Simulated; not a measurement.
**Notes on Sb2Au**

```yaml
crystal:
  lattice:
    - [0.00000, 3.17646, 3.17646]
    - [3.17646, 0.00000, 3.17646]
    - [3.17646, 3.17646, 0.00000]
  atoms:
    - { symbol: Au, position: [0.00000, 0.00000, 0.00000] }
    - { symbol: Sb, position: [0.25000, 0.25000, 0.25000] }
    - { symbol: Sb, position: [0.75000, 0.75000, 0.75000] }
```

The numbers come from plane-wave PAW DFT: PBE, no spin polarisation, 420 eV, 9×9×9 Γ-centred k points, fermi-dirac occupations (width 0.0254 eV). Nothing was relaxed.

Metal or insulator?

It is a metal, with about 1.1 states/eV a cell as the mean within 0.25 eV of the Fermi level, mostly Sb p (66 %) and Sb s (14 %).

Give the Bader charges.

Bader charges in e: Sb +0.39, Au -0.78. In the mean Sb gives up most and Au takes most.

What is the formation energy?

0.50 eV an atom against the elements' usual phases (free molecules for gases, crystals otherwise, with no correction for O₂ or N₂), so at this geometry it isn't bound against them. Relaxing would lower it.

What do density and ELF say about some of the short contacts?

Au–Sb at 2.75 Å: least valence density 0.40 e/Å³ and ELF 0.37 there. Sb–Sb at 3.18 Å: least valence density 0.21 e/Å³ and ELF 0.28 there. Both are smooth PAW fields, read partly inside the augmentation spheres.

What does the stress say?

The pressure is 31.1 GPa (compression positive), so with the atoms held at these fractions the cell would first expand.

Origin: a known structure type with other elements, at an estimated volume, so it need not be a known compound. Caveats: atoms or cell far from equilibrium.

Timing: the run behind this (3 atoms in its input) took 20 s of wall time on one thread (processor not recorded). The program was a development build.
